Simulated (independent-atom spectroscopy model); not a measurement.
# Angle-resolved photoemission from 1.6 nm TiN on InP

Model calculation of the angle-resolved photoelectron peak ratio of a uniform film on a substrate, with effective attenuation lengths from TPP-2M inelastic mean free paths (nominal band gaps) corrected for elastic scattering by the single-scattering albedo, Dirac-Hartree-Slater cross sections, magic-angle geometry in the dipole approximation. Angles are from the surface normal. Film TiN (5.05 g/cm³) on InP (4.81 g/cm³), photon energy 1486.7 eV, peaks Ti 2p3/2 (film) and In 3d5/2 (substrate).

Attenuation lengths: 1.67 nm for the film peak in the film, 1.68 nm for the substrate peak in the film and 1.98 nm in the substrate.

The ratio is R = R∞·[1 − exp(−d/(L_f cos θ))]/exp(−d/(L_s cos θ)), with L_f and L_s the first two lengths and R∞ = 0.8104 the ratio of the bulk signals, which holds the third.

| emission angle (°) | film/substrate ratio |
| --- | --- |
| 0 | 1.29 |
| 10 | 1.33 |
| 20 | 1.43 |
| 30 | 1.63 |
| 40 | 2.00 |
| 45 | 2.31 |
| 50 | 2.76 |
| 55 | 3.46 |
